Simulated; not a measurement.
Phonon spectrum of Sn3PbS4

The calculation used DFT PBE, scalar-relativistic, plane waves, PAW. Plane waves to 420 eV; Γ-centred k mesh 6×8×4; fixed occupations. No spin polarisation. Phonons by linear response, acoustic sum rule imposed.

The cell, relaxed at this level:
```
CELL_PARAMETERS angstrom
4.42312 0.00000 0.00098
0.00000 4.07096 0.00000
-0.11047 0.00000 11.60008
ATOMIC_POSITIONS crystal
Sn 0.86429 0.50000 0.38264
Sn 0.13005 0.00000 0.62067
Sn 0.36076 0.00000 0.12966
Pb 0.62475 0.50000 0.87633
S 0.52495 0.50000 0.63988
S 0.47041 0.00000 0.35149
S 0.05443 0.00000 0.84550
S 0.97036 0.50000 0.15383
```

The cell was found from a structure generator's guess, not taken from experiment. Spin–orbit coupling is left out, which matters for heavy elements. The q mesh is coarse, so values between its points are rough. No dispersion correction is applied, so modes and constants that involve weak contacts between layers, chains or molecules come out too soft.

Force constants from linear response on a 2×2×1 q mesh.

(1) Is the structure dynamically stable on the q mesh?

(2) Give the frequencies (cm⁻¹) at the zone-boundary points of high symmetry (interpolated where a point lies off the q mesh).

Answers

(1) Yes, on this mesh: no mode is imaginary. Between the mesh points the interpolation dips to 19i cm⁻¹.

(2)
```
point                   q                                                                             frequencies
    Z   0.000 0.500 0.000  42 47 51 53 57 70 72 77 90 100 108 109 172 188 190 200 204 205 207 210 238 242 242 256
    D   0.000 0.500 0.500  36 45 51 52 60 71 71 75 91 102 108 108 172 189 190 199 204 205 207 212 238 242 243 254
    B   0.000 0.000 0.500     14 17 18 24 24 44 52 60 62 76 78 88 138 149 160 178 180 189 198 203 209 211 261 277
    A  -0.500 0.000 0.500     35 38 42 51 53 55 56 56 85 91 93 99 171 188 193 194 198 200 202 210 237 245 254 260
    E  -0.500 0.500 0.500     34 44 50 57 60 66 69 77 81 86 92 95 138 147 150 151 178 192 194 201 202 212 213 239
   C2  -0.500 0.500 0.000     44 50 54 57 58 67 68 72 79 85 92 96 136 145 152 153 174 192 194 202 203 207 214 242
   Y2  -0.500 0.000 0.000     37 43 43 51 52 55 56 60 82 89 94 99 171 193 193 195 195 198 200 210 236 244 255 262
```

Timing: a run of the PBE phonon calculation behind this needed 22 min (wall time) on 4 threads of Intel Xeon Platinum 8581C (Emerald Rapids), with a peak memory of 4.6 GiB. The command was `dft run input.yaml --threads 4 --pin off --max-ram 8192MiB --backend cpu --events-out ev --progress --plain --runs-dir out`. The host was shared, so the time is rough. The program was a development build.
